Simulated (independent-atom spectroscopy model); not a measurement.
Peak areas are calculated for a homogeneous solid (computed cross sections, dipole angular factors, TPP-2M paths, tabulated binding energies of the elements, no chemical shifts). The TPP-2M gap parameter is set to 0, which shortens the paths if the solid is an insulator. Listed are full shells bound by more than 14 eV, with kinetic energy above 150 eV and area above 1 % of the strongest (a doublet is listed only if both partners pass the cuts on binding and kinetic energy, and then whole if its stronger partner passes 1 %); Auger lines and the 2s levels of N, O and F are left out, and shallow levels are bands in real solids. Conditions: photon energy 1486.7 eV, 60° between source and analyser; density 9.786 g/cm³.

Problem. Every element of the compound shows at least one peak. Which elements are present, and in what ratio?

```tsv
binding energy (eV)	relative intensity
18.1	13.6
20.7	9.5
47.3	15.0
50.5	7.7
81.4	7.3
83.3	11.2
106.4	4.4
136.9	100.0
141.7	78.4
147.0	4.5
162.5	8.7
163.6	4.4
230.9	11.5
307.2	89.2
311.9	61.5
412.2	88.0
434.3	58.5
496.5	70.9
521.3	35.0
628.1	24.8
643.5	36.5
761.9	10.9
891.8	9.2
```

In this model the signal per atom, relative to the largest, is 1.00 for the peak at 136.9, 0.595 for the peak at 307.2, 0.115 for the peak at 230.9.

Solution. Rh₃Pb₂S₂. Assignments: 18.1 Pb 5d5/2, 20.7 Pb 5d3/2, 47.3 Rh 4p3/2, 50.5 Rh 4p1/2, 81.4 Rh 4s, 83.3 Pb 5p3/2, 106.4 Pb 5p1/2, 136.9 Pb 4f7/2, 141.7 Pb 4f5/2, 147.0 Pb 5s, 162.5 S 2p3/2, 163.6 S 2p1/2, 230.9 S 2s, 307.2 Rh 3d5/2, 311.9 Rh 3d3/2, 412.2 Pb 4d5/2, 434.3 Pb 4d3/2, 496.5 Rh 3p3/2, 521.3 Rh 3p1/2, 628.1 Rh 3s, 643.5 Pb 4p3/2, 761.9 Pb 4p1/2, 891.8 Pb 4s. Intensity over signal per atom gives Pb 100.0/1.00 ≈ 100, Rh 89.2/0.595 ≈ 150, S 11.5/0.115 ≈ 100, in the ratio 2 : 3 : 2.
